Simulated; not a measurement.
One crystal and one scan (energy against volume) at two levels, PBE (plane waves to 420 eV, PAW, scalar-relativistic) and PBEsol (plane waves to 420 eV, PAW, scalar-relativistic), each from its own relaxed cell and on its own mesh.

The crystal is SnSe (rock salt); the cell is scaled evenly about its relaxed volume V₀.

Energies are smeared free energies. SnSe was relaxed with its symmetry unable to fall. The relaxation of SnSe began in P3_121 and ended in this group. This is one of several known forms of SnSe; the measured ambient cells at hand have space group No. 62. Both scans cover V/V₀ from 0.940 to 1.060.

```
quantity                                                 run 1  run 2
-------------------------------------------------------  -----  -----
Lattice constant a (Å)                                   5.950  6.061
Pressure at the smallest volume (GPa)                      3.9    3.4
Bulk modulus B₀ (third-order Birch-Murnaghan fit) (GPa)   55.7   48.5
Pressure for 5 % compression (fit) (GPa)                   3.2    2.8
```

Question: Which run is which level?

Answer: Run 2 is PBE, run 1 is PBEsol. PBE gives the higher value for: lattice constant a. PBE gives the lower value for: pressure at the smallest volume; bulk modulus B₀; pressure for 5 % compression.

(Under strain, the slope of the energy per volume gives the stress and its curvature an elastic modulus.)
